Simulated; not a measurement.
YCuO$_{2}$ (R-3m), relaxed with r²SCAN (plane waves, PAW): a = b = 3.533 Å, c = 17.000 Å, α = β = 90.00°, γ = 120.00°.

- gap (eV) = 2.92
- ΔH_f (eV/atom) = -2.58
- B₀ by P(V) fit (GPa) = 124
- electron conductivity mass (mₑ) = 0.66

### Question
The same phase is relaxed and computed with PBE in the same code. What are the cell and these values now?

### Answer
a = b = 3.555 Å, c = 17.124 Å, α = β = 90.00°, γ = 120.00°.

- gap (eV): 2.66
- ΔH_f (eV/atom): -2.37
- B₀ by P(V) fit (GPa): 113
- electron conductivity mass (mₑ): 0.73

Standing as an ambient phase not checked: YCuO2, R-3m (Y on 3b, Cu on 3a, O on 6c). All cells were relaxed under the symmetry of their starts (and spin orders); stability against distortions was not tested throughout. Rows with no word on spin ran without spin polarisation. Scalar-relativistic: spin–orbit coupling is off unless named, which matters more the heavier the elements.

Potentials: the later of the program's two PAW sets.

The program is a plane-wave DFT code.

Formation energies count from the lowest solids of the elements computed at the same level, not from gases.
